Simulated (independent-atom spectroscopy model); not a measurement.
## Yb₂MgSe₄: neutron scattering length density

Material: Yb₂MgSe₄, density 5.612 g/cm³ (from a DFT-relaxed cell). Computed from tabulated neutron scattering lengths and cross sections; absorption goes as the wavelength, and magnetic scattering is left out.

Input settings:

```yaml
task: "neutron"
elements: ["Yb", "Mg", "Se"]
counts: [2, 1, 4]
density: 5.612   # g/cm^3
wavelength: 2.5   # A
hydrogen: "none present"
```

Wavelength 2.5 Å.

* Scattering length density: 3.06 × 10⁻⁶ Å⁻²
* Critical q: 0.0124 Å⁻¹
* Absorption coefficient: 0.798 cm⁻¹
* Incoherent coefficient: 0.0461 cm⁻¹
* N × coherent cross section (no crystal structure): 0.366 cm⁻¹
* 1/e length, absorption and incoherent: 11.9 mm
* X-ray scattering length density at Cu Kα (rₑNΣf₁, Henke): 37.5 × 10⁻⁶ Å⁻²
